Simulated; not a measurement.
## Screening candidate structures of LaHfO

All numbers below come from DFT PBE, scalar-relativistic, plane waves, PAW. Each cell gets a short relaxation within its symmetry: 420 eV, a coarse mesh through Γ, smearing of 0.2 eV, at most 16 steps to 0.08 eV/Å and 0.8 GPa. No spin polarisation. Energies are free energies per atom, good to about 0.1 eV/atom between metallic cells, end volumes are rough, and groups of ends are read at 0.1 Å.

The candidates are structure types from databases with the species swapped and random cells on Wyckoff sites, with guessed sizes.

| # | made from | sites | V start (Å³/atom) |
| --- | --- | --- | --- |
| 1 | random sites (P3m1) | La 1a; Hf 1c; O 1a | 23.4 |
| 2 | LaCuSi cell (P-6m2) | La 1a; Hf 1d; O 1f | 21.6 |
| 3 | random sites (P2/m) | La 1e; Hf 1c; O 1d | 24.6 |
| 4 | LaSnAu cell (P6_3mc) | La 2a; Hf 2b; O 2b | 19.9 |
| 5 | random sites (P-6m2) | La 1e, 1c; Hf 2i; O 2g | 21.1 |
| 6 | random sites (P4mm) | La 1b, 1a; Hf 1b, 1b; O 2c | 22.2 |
| 7 | random sites (Immm) | La 2d; Hf 2b; O 2a | 24.3 |
| 8 | random sites (Immm) | La 2c; Hf 2b; O 2d | 23.8 |
| 9 | random sites (P2/m) | La 1a; Hf 1b; O 1c | 20.8 |
| 10 | random sites (P-1) | La 1g; Hf 1c; O 1b | 23.4 |
| 11 | random sites (P4/nmm) | La 2b; Hf 2a; O 2c | 22.4 |
| 12 | YZnSi cell (P-6m2) | La 1a; Hf 1f; O 1d | 21.8 |
| 13 | DyZnSi cell (P-6m2) | La 1b; Hf 1e; O 1d | 20.8 |
| 14 | random sites (P4mm) | La 1b; Hf 1a; O 1a | 22.1 |
| 15 | CeAgPb cell (P6_3mc) | La 2b; Hf 2a; O 2b | 19.5 |
| 16 | CuAgSe cell (Pmmn) | La 2b; Hf 2a; O 2a | 17.1 |
| 17 | TmGaAg cell (C2/m) | La 4i; Hf 4i; O 4i | 19.2 |
| 18 | random sites (P6mm) | La 1a; Hf 1a; O 1a | 22.5 |
| 19 | random sites (P4/mmm) | La 1d; Hf 1a; O 1b | 19.7 |

Question: Rank the ends, and say which starts fall together.

Answer: The lowest end has space group P4/mmm (No. 123) and 19.7 Å³/atom; candidates 14 and 19 both fall into it. The lowest start before relaxing, candidate 7, ends 0.65 eV/atom higher, so unrelaxed energies would have misled.

| # | E start (eV/atom) | E end (eV/atom) | end group | V end (Å³/atom) | finished | same end as |
| --- | --- | --- | --- | --- | --- | --- |
| 14 | 2.71 | 0.00 | P4/mmm | 19.7 | yes | - |
| 19 | 1.75 | 0.03 | P4/mmm | 19.9 | yes | 14 |
| 1 | 2.24 | 0.19 | P-6m2 | 21.9 | yes | - |
| 16 | 1.62 | 0.21 | Pmmn | 22.5 | yes | - |
| 3 | 1.18 | 0.22 | Pmmm | 18.6 | yes | - |
| 17 | 1.51 | 0.36 | C2/m | 20.1 | stopped early | - |
| 4 | 1.62 | 0.39 | P6_3mc | 19.0 | stopped early | - |
| 2 | 1.19 | 0.50 | P-6m2 | 23.4 | yes | - |
| 12 | 1.23 | 0.50 | P-6m2 | 23.4 | yes | 2 |
| 15 | 1.80 | 0.53 | P6_3mc | 19.8 | stopped early | - |
| 6 | 1.77 | 0.62 | P4mm | 26.3 | stopped early | - |
| 7 | 0.72 | 0.65 | Immm | 25.4 | yes | - |
| 18 | 3.00 | 0.71 | P6mm | 24.4 | yes | - |
| 8 | 2.61 | 0.74 | Immm | 22.1 | stopped early | - |
| 10 | 2.82 | 0.87 | P-1 | 18.5 | stopped early | - |
| 13 | 1.50 | 0.98 | P-6m2 | 27.1 | yes | - |
| 11 | 1.90 | 0.98 | P4/nmm | 26.3 | yes | - |
| 9 | 2.97 | 0.99 | P4/mmm | 26.5 | stopped early | - |
| 5 | 2.90 | 2.19 | P-6m2 | 24.8 | yes | - |

Energies count from the lowest end; groups are read at 0.1 Å. Cells stopped early, at the step cap or the time limit, are upper bounds. Ends are matched loosely, so a merged end can be a slightly distorted copy, and ends listed apart can be strained forms of one structure.

Spin–orbit coupling, which can matter for Hf, is left out. A magnetic state wasn't ruled out in cells without spin, among them P-6m2, Pmmm. The runs shown took about 17 CPU minutes on Intel(R) Xeon(R) 6975P-C (Granite Rapids), a shared host. Some types were kept out of the candidates beforehand, so the set may lack a known form.
